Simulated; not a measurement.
Frames from the relaxation of a generated trial cell of C in the A7 structure type, as extended XYZ (Å, eV, eV/Å, GPa with compression positive). Level of theory: PBEsol (plane waves to 420 eV, PAW, scalar-relativistic). Γ-centred k-mesh 13×13×13 on the run's cell (coarser than for final values), Fermi–Dirac smearing 0.05 eV.

```xyz
2
Lattice="1.0906 0.6297 2.0224 -1.0906 0.6297 2.0224 0.0000 -1.2593 2.0224" Properties=species:S:1:pos:R:3:forces:R:3 pbc="T T T" step=1 free_energy=-487.447 pressure=187.7 accepted=T
C      0.0000     0.0000     1.3806    0.0000    0.0000   -3.3108
C      0.0000     0.0000     4.6868    0.0000    0.0000    3.3108
2
Lattice="1.2218 0.7054 2.6595 -1.2218 0.7054 2.6595 0.0000 -1.4108 2.6595" Properties=species:S:1:pos:R:3:forces:R:3 pbc="T T T" step=13 free_energy=-493.147 pressure=15.3 accepted=T
C      0.0000     0.0000     1.3215    0.0000    0.0000   -0.0005
C      0.0000     0.0000     6.6571    0.0000    0.0000    0.0005
2
Lattice="1.2286 0.7093 3.1356 -1.2286 0.7093 3.1356 0.0000 -1.4187 3.1356" Properties=species:S:1:pos:R:3:forces:R:3 pbc="T T T" step=20 free_energy=-493.361 pressure=1.8 accepted=T
C      0.0000     0.0000     1.5668    0.0000    0.0000   -0.0002
C      0.0000     0.0000     7.8401    0.0000    0.0000    0.0002
```

The path has 40 moves and ends in R-3m (No. 166) (AFLOW prototype A_hR2_166_c (as in C)), 2.97 eV/atom below its start. Free energies are of the whole cell and compare only within this code, potentials and settings.  No spin polarisation in the result. Without a van der Waals term the distances between weakly bound units are poorly fixed.

The run could not lose the symmetry of its start.
